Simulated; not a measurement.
A starting guess for GaP:

```xyz
2
Lattice="0.0000 2.5259 2.5259 2.5259 0.0000 2.5259 2.5259 2.5259 0.0000" Properties=species:S:1:pos:R:3 pbc="T T T"
Ga     0.0000     0.0000     0.0000
P      2.5259     2.5259     2.5259
```

What pressure does r²SCAN in a plane-wave PAW code find here?

4.2 GPa.

Cell and atoms are relaxed under the start's symmetry. What changes?

The volume grows by 4.0 % and the energy changes by -8 meV/atom; space group Fm-3m. Structure at the end of this first relaxation, on a coarse k-mesh:
```xyz
2
Lattice="0.0000 2.5591 2.5591 2.5591 0.0000 2.5591 2.5591 2.5591 0.0000" Properties=species:S:1:pos:R:3 pbc="T T T"
Ga     0.0000     0.0000     0.0000
P      2.5591     2.5591     2.5591
```

The start of the workflow was typed in or built on a structure type; neither database checked (COD, Materials Project) lists it. It is not the phase usual at ambient conditions (space group No. 216). Symmetry was held in the r²SCAN relaxation; whether a distortion lowers the energy is not shown. Spin–orbit coupling is left out wherever it is not named.

Potentials: the earlier of the program's two PAW sets. The files were generated under PBE; for other functionals the program regenerates the frozen cores, and for LDA and PBEsol the local potential too.
